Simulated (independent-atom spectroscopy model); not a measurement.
**X-ray reflectivity of TiN / WS₂ / Si**

Model calculation of the specular X-ray reflectivity by Parratt recursion with Névot-Croce roughness and Henke factors; no beam divergence or background; θ is the grazing angle of incidence, not 2θ. Photon energy 8047.8 eV; layers from the top.

| layer | density (g/cm³) | thickness (nm) | roughness of its top (nm) |
| --- | --- | --- | --- |
| TiN | 4.77 | 13.7 | 0.69 |
| WS₂ | 6.73 | 48.5 | 0.44 |
| Si | 2.33 | substrate | 0.25 |

(θ (°), log₁₀ R): (0.070, -0.01), (0.090, -0.02), (0.110, -0.02), (0.130, -0.03), (0.150, -0.03), (0.170, -0.04), (0.190, -0.04), (0.210, -0.05), (0.230, -0.06), (0.250, -0.08), (0.270, -0.10), (0.290, -0.13), (0.310, -0.20), (0.330, -0.46), (0.350, -1.48), (0.370, -1.33), (0.390, -1.40), (0.410, -1.14), (0.430, -1.41), (0.450, -1.43), (0.470, -1.43), (0.490, -2.08), (0.510, -1.73), (0.530, -2.09), (0.550, -2.65), (0.570, -2.11), (0.590, -2.83), (0.610, -2.49), (0.630, -2.18), (0.650, -2.80), (0.670, -2.49), (0.690, -2.20), (0.710, -2.66), (0.730, -2.84), (0.750, -2.40), (0.770, -2.71), (0.790, -3.65), (0.810, -2.79), (0.830, -2.94), (0.850, -5.20), (0.870, -3.10), (0.890, -3.08), (0.910, -4.59), (0.930, -3.19), (0.950, -2.97), (0.970, -3.59), (0.990, -3.57), (1.010, -3.02), (1.030, -3.25), (1.050, -4.45), (1.070, -3.40), (1.090, -3.30), (1.110, -4.12), (1.130, -4.10), (1.150, -3.57), (1.170, -4.06), (1.190, -4.46), (1.210, -3.66), (1.230, -3.87), (1.250, -5.90)

The reflectivity stays below one half from 0.33° on. Away from its ends the grid shows 14 minima deeper than 0.02 in log₁₀ R, and log₁₀ R is -5.9 at 1.25°. Above the critical angle this step would barely resolve the fastest fringes.
